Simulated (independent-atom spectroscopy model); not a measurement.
# Fe₁₃O₁₄: neutron scattering length density

Material: Fe₁₃O₁₄, density 5.47 g/cm³ (from a DFT-relaxed cell). Computed from tabulated neutron scattering lengths and cross sections; absorption goes as the wavelength, and magnetic scattering is left out.

Input settings:

```yaml
task: "neutron"
elements: ["Fe", "O"]
counts: [13, 14]
density: 5.47   # g/cm^3
wavelength: 1.798   # A
hydrogen: "none present"
```

Wavelength 1.798 Å.

* Scattering length density: 7.08 × 10⁻⁶ Å⁻²
* Critical q: 0.0189 Å⁻¹
* Absorption coefficient: 0.115 cm⁻¹
* Incoherent coefficient: 0.0180 cm⁻¹
* N × coherent cross section (no crystal structure): 0.711 cm⁻¹
* 1/e length, absorption and incoherent: 74.9 mm
* X-ray scattering length density at Cu Kα (rₑNΣf₁, Henke): 42.6 × 10⁻⁶ Å⁻²
